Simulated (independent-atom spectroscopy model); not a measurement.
Electron backscattering and penetration of LaEuI₄

Material: LaEuI₄, density 5.783 g/cm³ (from a cell in the Crystallography Open Database). Monte Carlo simulation with 6000 electron tracks, free-atom Dirac elastic cross sections and the Joy-Luo stopping power; no straggling, secondaries or channelling.

Input settings:

```yaml
task: "sem"
elements: ["La", "Eu", "I"]
counts: [1, 1, 4]
density: 5.783   # g/cm^3
beam_energy: [7, 10, 30]   # keV
tilt: 30   # deg
```

Beam tilt 30° from the normal.

| beam (keV) | backscatter coefficient | mean exit energy / beam energy | depth holding 99 % of tracks (nm) | median deposition depth (nm) | radius holding 90 % of exits (nm) |
| --- | --- | --- | --- | --- | --- |
| 7 | 0.45 | 0.75 | 330 | 89 | 170 |
| 10 | 0.46 | 0.76 | 550 | 150 | 290 |
| 30 | 0.47 | 0.77 | 3100 | 890 | 1700 |

Run: 1.9 s of CPU time on 1 thread of Intel(R) Xeon(R) Processor @ 2.60GHz (shared host), peak memory 0.87 GiB.
